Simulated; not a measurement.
# Polymorphs of K2WF

Theory: DFT PBE, scalar-relativistic, plane waves, PAW. Settings: cutoff 420 eV, Γ-centred meshes spaced at most about 0.3 Å⁻¹, and about 0.25 Å⁻¹ or finer for metals (2π included), Gaussian smearing. Spin is collinear in cells that carry moments; the others ran without spin or lost their moments.

Formation energies are uncorrected and refer to the elements' standard structures at the same level (F₂ as a molecule).

Temperature and zero-point effects are left out. Only the structures computed here compete, so a lower one can exist. These runs have no spin–orbit coupling, which can matter for W. Kohn–Sham gaps at this level usually fall short of measured ones. In Pmmm an odd number of electrons in the primitive cell allows no gap without spin; a larger cell or a magnetic state could open one. A magnetic state wasn't ruled out in cells without spin, among them Pmmm. The magnetic state reached may not be the lowest.

Invented guesses were relaxed alike, and ends that match in structure, energy and magnetic state were merged. ΔE counts from the first row. Coordination counts K or W atoms around F (for each partner element, those within 1.25 times its shortest distance or 1.15 times the sum of covalent radii, where it is the nearest in units of that sum or under 1.3; the shortest distance is added where it exceeds 1.18 times the sum of covalent radii). The ends were matched against large subsets of the Crystallography Open Database and the Materials Project, so a missing match doesn't prove that a structure is unreported.

```tsv
#	reached from	type and space group	atoms	Å³/atom	coordination	ΔE (meV/atom)	gap on mesh (eV)	moments	in databases
1	NaNiO2 type (P6_3/mmc)	P6_3/mmc (No. 194)	8	19.9	F 6	0	0.00	parallel, 0.3 μB	no match
2	RbAgO2 type (Pmmm)	Pmmm (No. 47)	4	21.3	F 4	155	0.00	none	no match
3	random cell	Cmmm (No. 65)	4	21.6	F 2	336	0.00	parallel, 0.3 μB	no match
4	random cell	P4/mmm (No. 123)	4	37.4	F 6 from 3.3 Å	889	0.12	parallel, 3.8 μB	no match
```

The lowest: Space group P6_3/mmc (No. 194), hexagonal, a = 3.037 Å, c = 19.903 Å. K has 3 F at 2.53 Å, 6 K at 3.04 Å, 3 W at 3.61 Å and 1 K at 3.64 Å; W has 6 W at 3.04 Å and 6 K at 3.61 Å; around F lie 6 K at 2.53 Å and 6 F at 3.04 Å. Its energy over the elements is −0.28 eV/atom. A negative formation energy is needed for stability but isn't enough: competing phases decide. An observed structure of this formula, if there is one, may be missing.

```cif
data_structure
_symmetry_space_group_name_H-M 'P6_3/mmc'
_symmetry_Int_Tables_number 194
_cell_length_a 3.0370
_cell_length_b 3.0370
_cell_length_c 19.9034
_cell_angle_alpha 90.000
_cell_angle_beta 90.000
_cell_angle_gamma 120.000
_cell_volume 158.98
loop_
_atom_site_label
_atom_site_type_symbol
_atom_site_symmetry_multiplicity
_atom_site_Wyckoff_symbol
_atom_site_fract_x
_atom_site_fract_y
_atom_site_fract_z
_atom_site_occupancy
K1 K 4 f 0.66667 0.33333 0.84139 1
W1 W 2 a 0.00000 0.00000 0.00000 1
F1 F 2 d 0.33333 0.66667 0.75000 1
```

The second: Space group Pmmm (No. 47), orthorhombic, a = 2.850 Å, b = 2.969 Å, c = 10.051 Å. K is surrounded by 2 F at 2.43 Å, 4 K at 2.85–2.97 Å, 4 W at 3.72 Å, 4 F at 3.75 Å, 1 K at 3.85 Å and 4 K at 4.12 Å; W has 4 W at 2.85–2.97 Å and 8 K at 3.72 Å; around F lie 4 K at 2.43 Å and 4 F at 2.85–2.97 Å. Counting K or W atoms around F, the first has F 6 and the second has F 4. Cells relaxed within their symmetry can be saddle points.

```yaml
crystal:
  lattice:
    - [2.84973, 0.00000, 0.00000]
    - [0.00000, 2.96869, 0.00000]
    - [0.00000, 0.00000, 10.05139]
  atoms:
    - { symbol: K, position: [0.00000, 0.00000, 0.19142] }
    - { symbol: K, position: [0.00000, 0.00000, 0.80858] }
    - { symbol: W, position: [0.50000, 0.50000, 0.50000] }
    - { symbol: F, position: [0.00000, 0.50000, 0.00000] }
```

Some candidate types were left out of the draw beforehand, so a known form may be missing.
